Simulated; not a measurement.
LuPb₂: stiffness from a series of strains

```yaml
crystal:
  lattice:
    - [-1.85305, 1.85305, 6.56000]
    - [1.85305, -1.85305, 6.56000]
    - [1.85305, 1.85305, -6.56000]
  atoms:
    - { symbol: Lu, position: [0.00000, 0.00000, 0.00000] }
    - { symbol: Pb, position: [0.33300, 0.33300, 0.00000] }
    - { symbol: Pb, position: [0.66700, 0.66700, 0.00000] }
```

Atoms are numbered in the order listed.

Conventional cell: a = 3.706 Å, b = 3.706 Å, c = 13.120 Å, α = 90.00°, β = 90.00°, γ = 90.00°. Lu (atom 1) is surrounded by 8 Pb at 3.42 Å and 4 Lu at 3.71 Å. Pb (atom 2) is surrounded by 8 Pb at 3.41 to 3.71 Å and 4 Lu at 3.42 Å.

The geometry is COD entry 1522501, unchecked; take it as a test cell.

Spin–orbit coupling is left out, though it moves levels of the heavy atoms by tenths of an eV or more.

These are results of an electronic-structure code, DFT, PBEsol, all-electron LAPW, scalar-relativistic, not measurements.

Numerical set-up: a Γ-centred 12×12×12 k mesh, Fermi–Dirac smearing of 0.05 eV, basis error target 1 meV/atom, no spin polarisation.

The strain is applied along the Cartesian axes of the cell as listed (the other components stay zero). Fractional coordinates are held (clamped ions).

σ is the change of stress from the unstrained cell, whose pressure is -3.69 GPa (positive in compression); in σ tension is positive, so slopes are stress–strain coefficients at that pressure. In a metal the k mesh adds noise.

Only quantities that a quadratic follows smoothly over the whole series are listed; rougher ones are left out.

```tsv
εzz	σzz (GPa)	σxx (GPa)
-0.0200	-0.64	-0.69
0.0000	0.00	0.00
0.0100	0.31	0.31
0.0200	0.59	0.61
```

Problem. Fit the series and read off the stiffness at zero strain.

Solution. Least-squares fits y = p0 + p1 x + p2 x² to the rows give σzz (GPa): p1 = 30.8, p2 = -70; σxx (GPa): p1 = 32.5, p2 = -95. So C33 = 31 GPa and C13 = 32 GPa, for these axes.

Problem. One run, at εzz = -0.0100, is withheld. Predict its row.

Solution. The fits give -0.31, -0.34; the run gave -0.32, -0.33.

Time and hardware: 5 timed runs behind this (inputs of 3 atoms) needed 1.7 to 3.3 min of wall time each (median 1.8 min), on one thread of Arm Neoverse V1 or Intel Xeon Platinum 8488C (Sapphire Rapids). Launch command: `dft run input.yaml --threads 1 --pin off --max-ram 4096MiB --backend cpu --events-out ev --progress --plain --runs-dir out`. The hosts were shared with other jobs. The program was a development build.
